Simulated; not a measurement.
SrN:
```
SrN
1.0
    0.00000     2.88006     2.88006
    2.88006     0.00000     2.88006
    2.88006     2.88006     0.00000
Sr N
1 1
Direct
  0.00000   0.00000   0.00000
  0.75000   0.75000   0.75000
```

Relaxed with PBE. Special points in fractions of this cell's reciprocal vectors: Γ (0.000, 0.000, 0.000); X (0.500, 0.000, 0.500); U (0.625, 0.250, 0.625); K (0.375, 0.375, 0.750); L (0.500, 0.500, 0.500); W (0.500, 0.250, 0.750).

### Question
List the band energies nearest the Fermi level at these points for plane-wave PAW PBE.

### Answer
In eV from the Fermi level; about four levels below and three above (degenerate sets whole), none deeper than 8.9 eV; points with the same levels are listed once.

```
k              below                above
-  -----------------  -------------------
Γ  -0.57 -0.57 -0.57       2.48 7.18 7.18
X              -1.35       0.28 0.28 3.89
U         -0.94 0.00       0.12 3.93 5.68
L  -0.68 -0.25 -0.25  5.06 6.59 6.97 6.97
W        -0.61 -0.47       0.29 3.88 5.37
```

Space group F-43m (zinc blende). The start of the workflow was typed in or built on a structure type; neither database checked (COD, Materials Project) lists it. Whether it is the stable phase at ambient conditions was not checked. The cell was relaxed with PBE under the symmetry of its start; its stability against distortions is not shown here. Its formation energy is positive at this level, so the cell may be metastable or incomplete. With an odd number of electrons in the cell and no spin polarisation, the count alone makes it a metal. The hole in the N 2p bands can carry a magnetic moment: a ferromagnetic state, with spin-split bands, may lie lower and is not shown here. Spin–orbit coupling is left out wherever it is not named.

Potentials: the earlier of the program's two PAW sets.
